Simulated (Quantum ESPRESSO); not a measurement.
Field gradients of Ba₂H₂IBr from the PAW reconstruction of the field gradient on a scalar-relativistic PBE ground state (a modified build of Quantum ESPRESSO, JTH datasets). The input of pw.x:

```
&CONTROL
  calculation = 'scf'
  prefix = 'x'
  pseudo_dir = './pseudo'
  outdir = './out'
  tprnfor = .true.
/
&SYSTEM
  ibrav = 0
  nat = 6
  ntyp = 4
  ecutwfc = 60
  ecutrho = 240
  occupations = 'fixed'
  nbnd = 22
/
&ELECTRONS
  conv_thr = 1e-11
/
ATOMIC_SPECIES
Ba 137.327 Ba.GGA_PBE-JTH.UPF
H 1.008 H.GGA_PBE-JTH.UPF
Br 79.904 Br.GGA_PBE-JTH.UPF
I 126.904 I.GGA_PBE-JTH.UPF
CELL_PARAMETERS angstrom
    4.623624690000     0.000000000000     0.000000000000
    0.000000000000     4.623624690000     0.000000000000
    0.000000000000     0.000000000000     7.989272997000
ATOMIC_POSITIONS crystal
Ba     0.500000000000     0.000000000000     0.810855775600
Ba     0.000000000000     0.500000000000     0.164398859700
H      0.500000000000     0.500000000000    -0.004093811900
H      0.000000000000     0.000000000000    -0.004093811900
Br     0.000000000000     0.500000000000     0.681950856200
I      0.500000000000     0.000000000000     0.350982132200
K_POINTS automatic
5 5 3 0 0 0
```
The cell was made here from a computed Materials Project entry: one of 2 I replaced by Br, cell and atoms relaxed (PBE without dispersion, pw.x of Quantum ESPRESSO, symmetry kept). The parent is BaHI in P4/nmm; whether this form has been observed was not checked. The swapped cell is a model, not a known phase. Stability against distortions was not tested.

Vzz is the sum of three terms, each taken along its main axis: the smooth valence density, the ions (nucleus and frozen core) with the augmentation charges of all other spheres, and the all-electron minus smooth density in the atom's own sphere. The split hangs on the datasets.  Cores are frozen. Against all-electron runs on small test molecules, this scheme's |Vzz| missed by −5 % on Br. Ba, I had no test against all-electron runs. Spin–orbit coupling is left out, a limit on Ba, I.

| site | smooth valence density | ions and other spheres | own sphere | Vzz (a.u.) |
|---|---|---|---|---|
| Ba1 (atom 1) | 0.053 | -0.050 | ___ | ___ |
| Ba2 (atom 2) | 0.022 | -0.019 | ___ | ___ |
| Br (atom 5) | 0.026 | -0.033 | ___ | ___ |
| I (atom 6) | -0.033 | 0.034 | ___ | ___ |

Problem. What belongs in the gaps?

Solution. 
- Ba1 (atom 1), own sphere: 0.357
- Ba1 (atom 1), Vzz (a.u.): 0.360
- Ba2 (atom 2), own sphere: 0.585
- Ba2 (atom 2), Vzz (a.u.): 0.588
- Br (atom 5), own sphere: -0.266
- Br (atom 5), Vzz (a.u.): -0.273
- I (atom 6), own sphere: 0.178
- I (atom 6), Vzz (a.u.): 0.180
